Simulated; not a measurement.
Ga:
```cif
data_Ga2
_chemical_formula_sum 'Ga2'
_space_group_name_H-M_alt 'P21/m'
_space_group_IT_number 11
_space_group_name_Hall '-P 2yb'
_cell_length_a 2.70077
_cell_length_b 3.25995
_cell_length_c 4.15181
_cell_angle_alpha 90.000
_cell_angle_beta 108.853
_cell_angle_gamma 90.000
loop_
_space_group_symop_operation_xyz
  'x, y, z'
  '-x, -y, -z'
  '-x, y+1/2, -z'
  'x, -y+1/2, z'
loop_
_atom_site_label
_atom_site_type_symbol
_atom_site_symmetry_multiplicity
_atom_site_Wyckoff_symbol
_atom_site_fract_x
_atom_site_fract_y
_atom_site_fract_z
_atom_site_occupancy
Ga1 Ga 2 e 0.86178 0.25000 0.23283 1
```

Relaxed at zero pressure with plane-wave PAW LDA.

Question: The volume is lowered by 3 % and shape and atoms relax at that volume. What pressure results, and how do the axes share the change?

Answer: 2.1 GPa; a -1.2 %, b -1.2 %, c -0.5 %; the energy rises by 3 meV/atom.

Question: Give the new structure.

Answer: 
Space group P2₁/m (No. 11); a = 2.6693 Å, b = 3.2194 Å, c = 4.1294 Å, α = γ = 90.00°, β = 108.98°

```json
[
 {"atom": "Ga", "site": "2e", "symmetry": "m", "x": "0.8677", "y": "0.2500", "z": "0.2333"}
]
```

The phase is kept; no other phase was compared at this pressure.

Space group P2_1/m. The first step of the workflow began from a Materials Project structure, measured or hypothetical; the Crystallography Open Database files this formula in space group No. 63, but the cells were not matched. It is not the phase usual at ambient conditions (space group No. 64). The cell lies within 0.08 Å of space group Cmcm, so the lower symmetry may be a remainder of the relaxation. The LDA relaxation kept the symmetry of its start; of distortions, only those at the zone centre were tested. Axis ratios of metals converge slowly with the k-mesh, so a and c are less sure than the volume.

Potentials: the earlier of the program's two PAW sets. The files were generated under PBE; for other functionals the program regenerates the frozen cores, and for LDA and PBEsol the local potential too.
